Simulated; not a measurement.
BaS (rock salt, Fm-3m) at seven volumes, PBEsol (plane waves, PAW), scaled uniformly. One row is withheld.

| V (Å³/atom) | P (GPa) | gap on the k-mesh (eV) |
|---|---|---|
| 28.872 | ? | ? |
| 29.824 | 3.32 | 1.92 |
| 30.775 | 1.52 | 1.98 |
| 31.727 | 0.01 | 2.04 |
| 32.679 | -1.28 | 2.09 |
| 33.631 | -2.37 | 2.13 |
| 34.583 | -3.29 | 2.17 |

**Question.** Fit the shown pressures and predict the withheld one.

**Answer.** P = (3/2)B₀(x^(7/2) − x^(5/2))[1 + (3/4)(B′ − 4)(x − 1)] with x = (V₀/V)^(2/3). Least squares on the six rows gives V₀ = 31.731 Å³/atom, B₀ = 46.5 GPa, B′ = 4.55. At V = 28.872, x = 1.0650 and P = 5.45 GPa. The run itself gave 5.43 GPa.

**Question.** Do the same for the gap.

**Answer.** A parabola in y = ln(V/V₀) gives E_g = 2.04 + (1.8)y + (-3)y² eV; at y = -0.0944 that is 1.85 eV. The run gave 1.85 eV.

Symmetry was held in the PBEsol relaxation. Spin–orbit coupling is left out wherever it is not named.

Potentials: the later of the program's two PAW sets.
